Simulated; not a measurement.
HCl:
```yaml
crystal:
  lattice:
    - [-2.46144, 2.46144, 1.52916]
    - [2.46144, -2.46144, 1.52916]
    - [2.46144, 2.46144, -1.52916]
  atoms:
    - { symbol: H, position: [0.00000, 0.00000, 0.00000] }
    - { symbol: Cl, position: [0.50000, 0.50000, 0.00000] }
```

This is the r²SCAN+D4-relaxed structure.

Problem. All from r²SCAN+D4 (plane waves, PAW), unless another level is named. Give the Bader charges.

Solution. H +0.45, Cl -0.45 e.

Space group I4/mmm. The workflow started from an entry of the Crystallography Open Database (COD); the relaxed space group is not among those it files for this formula. COD files the formula under space group No. 36, 69, 225, so this cell is a model: each H sits midway between two Cl in straight chains, whereas ordinary solid HCl is made of molecules. Symmetry was held in the r²SCAN+D4 relaxation; its stability against distortions is not shown here. The substance is a gas or liquid at ambient conditions.

Potentials: the later of the program's two PAW sets.
